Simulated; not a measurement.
BaS (rock salt, Fm-3m) at seven volumes, DFT-r²SCAN with PAW potentials, scaled uniformly. One row is withheld.

```tsv
V (Å³/atom)	P (GPa)	gap on the k-mesh (eV)
30.172	?	?
31.167	3.15	2.48
32.162	1.45	2.53
33.156	0.00	2.58
34.151	-1.24	2.62
35.146	-2.28	2.65
36.140	-3.17	2.68
```

Question: Fit the shown pressures and predict the withheld one.

Answer: P = (3/2)B₀(x^(7/2) − x^(5/2))[1 + (3/4)(B′ − 4)(x − 1)] with x = (V₀/V)^(2/3). Least squares on the six rows gives V₀ = 33.155 Å³/atom, B₀ = 44.5 GPa, B′ = 4.42. At V = 30.172, x = 1.0649 and P = 5.17 GPa. The run itself gave 5.17 GPa.

Question: Do the same for the gap.

Answer: A parabola in y = ln(V/V₀) gives E_g = 2.58 + (1.4)y + (-3)y² eV; at y = -0.0943 that is 2.42 eV. The run gave 2.42 eV.

Symmetry was held in the r²SCAN relaxation; phonons on a q-mesh show no instability. Scalar-relativistic: spin–orbit coupling is off unless named, which matters more the heavier the elements.

Potentials: the later of the program's two PAW sets.
